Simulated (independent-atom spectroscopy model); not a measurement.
# Angle-resolved photoemission from 3.5 nm CoSi₂ on SrTiO₃

Calculated: angle-resolved photoelectron peak ratio of a uniform film on a substrate, with effective attenuation lengths from TPP-2M inelastic mean free paths (nominal band gaps) corrected for elastic scattering by the single-scattering albedo, Dirac-Hartree-Slater cross sections, magic-angle geometry in the dipole approximation. Angles are from the surface normal. Film CoSi₂ (4.91 g/cm³) on SrTiO₃ (5.12 g/cm³), photon energy 1486.7 eV, peaks Co 2p3/2 (film) and O 1s (substrate).

Attenuation lengths: 1.22 nm for the film peak in the film, 1.57 nm for the substrate peak in the film and 1.58 nm in the substrate.

The ratio is R = R∞·[1 − exp(−d/(L_f cos θ))]/exp(−d/(L_s cos θ)), with L_f and L_s the first two lengths and R∞ = 1.648 the ratio of the bulk signals, which holds the third.

| emission angle (°) | film/substrate ratio |
| --- | --- |
| 0 | 14.5 |
| 10 | 15.1 |
| 20 | 16.9 |
| 30 | 20.9 |
| 40 | 29.7 |
| 45 | 38.1 |
| 50 | 52.6 |
| 55 | 80.4 |
